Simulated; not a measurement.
A run. Input:

Input:
```yaml
crystal:
  lattice:
    - [0.0, 3.2448889439, 3.2448889439]
    - [3.2448889439, 0.0, 3.2448889439]
    - [3.2448889439, 3.2448889439, 0.0]
  atoms:
    - { symbol: Cd, position: [0.0, 0.0, 0.0] }
    - { symbol: Te, position: [0.75, 0.75, 0.75] }
kpoints:
  mp_grid: { grid: [7, 7, 7] }
hamiltonian:
  xc: pbesol
  pseudopotentials: { paw: { folder: ./paw }, kind: paw }
scf:
  occupations: { method: fixed }
dielectric: { raman: true }
```

Output (shortened):

```
Pseudopotential: Cd, paw, valence charge 20
Pseudopotential: Te, paw, valence charge 16
Functional definition: PBEsol
Crystal: 2 atoms, lattice volume = 68.333 Å³
Basis set: ecut = 420 eV, 1363 PW (Γ), exchange–correlation on 64×64×64 points (8 copies of the dense FFT grid, shifted against one another)
Bands: 22, of which v1, the nominal top of the filled ones, is band 18 counted from 1 (17 counted from 0)
Symmetry: 24 space group operations
k-points: 64 of 343 (irreducible under 4 space group operations, time reversal used)
SCF iter   1: F=—  HF=-15086.535417 eV  |F-HF|=—  |Δ(HF+E_count)|=         —  Δρ=1.99e-2  dr2=1.93e-1  ethr=3.10e-3  ⟨swp⟩=4.7  Hψ=5527  notcnv=0  defer=123
preconditioner: auto → none
SCF iter   2: F=—  HF=-15086.497250 eV  |F-HF|=—  |Δ(HF+E_count)|=   3.82e-2  Δρ=8.37e-3  dr2=4.08e-2  ethr=5.36e-4  ⟨swp⟩=3.0  Hψ=3089  notcnv=0  defer=126
SCF iter   3: F=—  HF=-15086.496668 eV  |F-HF|=—  |Δ(HF+E_count)|=   5.82e-4  Δρ=4.02e-3  dr2=7.25e-3  ethr=1.13e-4  ⟨swp⟩=2.9  Hψ=2143  notcnv=0  defer=124
SCF iter   4: F=—  HF=-15086.496357 eV  |F-HF|=—  |Δ(HF+E_count)|=   3.11e-4  Δρ=6.12e-4  dr2=1.20e-4  ethr=2.01e-5  ⟨swp⟩=2.4  Hψ=2593  notcnv=0  defer=122
SCF iter   5: F=—  HF=-15086.496392 eV  |F-HF|=—  |Δ(HF+E_count)|=   3.48e-5  Δρ=1.62e-4  dr2=9.52e-6  ethr=3.35e-7  ⟨swp⟩=2.0  Hψ=2496  notcnv=0  defer=122
SCF iter   6: F=—  HF=-15086.496373 eV  |F-HF|=—  |Δ(HF+E_count)|=   1.91e-5  Δρ=3.33e-5  dr2=3.67e-7  ethr=2.64e-8  ⟨swp⟩=2.0  Hψ=2304  notcnv=0  defer=117
SCF iter   7: F=—  HF=-15086.496376 eV  |F-HF|=—  |Δ(HF+E_count)|=   3.32e-6  Δρ=3.02e-6  dr2=5.90e-9  ethr=1.02e-9  ⟨swp⟩=2.5  Hψ=2290  notcnv=0  defer=117
SCF iter   8: F=-15086.496376 eV  HF=-15086.496376 eV  |F-HF|=1.46e-10  |Δ(HF+E_count)|=   6.27e-9  Δρ=3.49e-7  dr2=8.42e-11  ethr=1.00e-12  ⟨swp⟩=6.7  Hψ=7183  notcnv=0
SCF 1 converged in 8 iterations: F = -15086.496376 eV  dr2 = 8.42e-11
NSCF: frozen V_eff on 6 k-points
DFPT response loops at Γ: preconditioner auto → none (the input reference at scf.mixing.eps_inf says where Resta's filter doesn't serve); β = 0.50 …
── the response to a field inside a basis, on 10×10×10 k-points: an SCF that follows is theirs, and a resumed run solves both again ──
Crystal: 2 atoms, lattice volume = 68.333 Å³
Bands: 19, of which v1, the nominal top of the filled ones, is band 18 counted from 1 (17 counted from 0)
k-points: 110
SCF iter   1: F=—  HF=-15086.490356 eV  |F-HF|=—  |Δ(HF+E_count)|=         —  Δρ=1.60e-4  dr2=1.33e-5  ethr=1.00e-1
preconditioner: auto → none
SCF iter   2: F=—  HF=-15086.490356 eV  |F-HF|=—  |Δ(HF+E_count)|=   2.77e-7  Δρ=6.90e-5  dr2=9.14e-7  ethr=3.70e-8
SCF iter   3: F=—  HF=-15086.490357 eV  |F-HF|=—  |Δ(HF+E_count)|=   9.74e-7  Δρ=2.91e-5  dr2=2.78e-7  ethr=2.54e-9
SCF iter   4: F=—  HF=-15086.490357 eV  |F-HF|=—  |Δ(HF+E_count)|=   1.88e-7  Δρ=7.71e-6  dr2=3.62e-8  ethr=7.74e-10
SCF iter   5: F=—  HF=-15086.490357 eV  |F-HF|=—  |Δ(HF+E_count)|=   6.66e-9  Δρ=1.31e-6  dr2=7.39e-10  ethr=1.00e-10
SCF iter   6: F=-15086.490357 eV  HF=-15086.490357 eV  |F-HF|=4.37e-11  |Δ(HF+E_count)|=  7.68e-10  Δρ=1.87e-7  dr2=2.25e-11  ethr=2.05e-12
SCF 1 converged in 6 iterations: F = -15086.490357 eV  dr2 = 2.25e-11
DFPT response loops at Γ: mixed as the last ones told, above
DFPT response loops at Γ: mixed as the last ones told, above
SCF converged after 8 iterations
Free energy (F): -15086.496376 eV
Harris-Foulkes:  -15086.496376 eV  (|F-HF|=1.46e-10)
Internal energy: -15086.496376 eV  (E = F + TS)
E sigma→0 (E₀):  -15086.496376 eV
Fermi energy:    7.254755 eV
--- Per-component energies (eV) ---
  E_band       = -795.569386
  E_kinetic    = 613.238789
  E_local      = -5821.782072  (includes V_loc(G=0)·N_el)
  E_nonlocal   = 191.841930
  E_hartree    = 2736.832295
  E_xc         = -276.581552
  E_vxc        = -297.088288  (∫ρ·V_xc dr)
  E_paw        = -8624.632715  (= ΣΔE_a)
  E_vpaw       = -955.444525  (= ΣTr[D̂ρ^β])
  E_aug_tail   = 0.000374  (compensation charges beyond the density's cutoff)
  E_ewald      = -3906.130197
  E_core_change = 0.716772  (= ΣΔE_core)
  E_smearing   =  0.000000  (= −TS)
  E_closure    =  0.000000  (closes the sum)
  Σ components = -15086.496376   (vs F -15086.496376, Δ=0.00e0)
  [band-id]    e_kinetic+e_local+e_nonlocal+2·e_hartree+e_vxc+e_vpaw+e_augmentation_tail = -795.569203   (vs E_band -795.569386, Δ=1.83e-4)
--- Band table (eV; the first three rows and the last of 64) ---
  k-point 0: bands = ["-94.7267", "-55.8140", "-55.8140", "-55.8140", "-28.7161", "-28.7161", "-28.7161", "-28.7079", "-28.7079", "-3.9378", "-0.9799", "-0.9799", "-0.9799", "-0.7180", "-0.7180", "7.2548", "7.2548", "7.2548", "7.9003", "11.8235", "11.8235", "11.8235"]
  k-point 1: bands = ["-94.7267", "-55.8140", "-55.8140", "-55.8140", "-28.7162", "-28.7161", "-28.7161", "-28.7079", "-28.7079", "-3.8620", "-0.9656", "-0.9656", "-0.9211", "-0.7191", "-0.7191", "5.7822", "7.0799", "7.0799", "8.9157", "11.8162", "12.0890", "12.0890"]
  k-point 2: bands = ["-94.7267", "-55.8140", "-55.8140", "-55.8140", "-28.7162", "-28.7160", "-28.7160", "-28.7079", "-28.7079", "-3.6908", "-0.9369", "-0.9369", "-0.7211", "-0.7174", "-0.7174", "4.1193", "6.7432", "6.7432", "9.1419", "12.4217", "12.4217", "12.8838"]
  k-point 63: bands = ["-94.7267", "-55.8140", "-55.8140", "-55.8140", "-28.7161", "-28.7160", "-28.7158", "-28.7078", "-28.7078", "-3.4880", "-0.8896", "-0.8813", "-0.7305", "-0.7220", "-0.3354", "3.2785", "4.8208", "6.2228", "10.3534", "12.3746", "13.3475", "13.4512"]
--- Dielectric response (ions clamped): 3 representative field directions + reference, inside a basis on a mesh of 1000 k-points (Σ response iterations 21) ---
  ε∞ (high-frequency dielectric tensor):
        9.064293     0.000000     0.000000
        0.000000     9.064293     0.000000
        0.000000     0.000000     9.064293
  Born effective charges Z* (e; rows j = field, columns β = displacement):
    site 0:
         2.18904    0.00000    0.00000
         0.00000    2.18904    0.00000
         0.00000    0.00000    2.18904
    site 1:
        -2.18904    0.00000    0.00000
         0.00000   -2.18904    0.00000
         0.00000    0.00000   -2.18904
  Z* charge neutrality: 2.061e-3 e pre-enforcement
  solved inside a basis spanned on kpoints, on 10×10×10 k-points transformed towards the longest dipole …
  Raman tensors (in the event stream and the table raman_tensors.tsv) …
```

Cost: about 8 core-minutes (a rough figure) on shared cores.

Space group F-43m (zinc blende). The PBEsol relaxation kept the symmetry of its start. Spin–orbit coupling is left out wherever it is not named.

Potentials: the earlier of the program's two PAW sets. The files were generated under PBE; for other functionals the program regenerates the frozen cores, and for LDA and PBEsol the local potential too.

The program is a plane-wave DFT code.
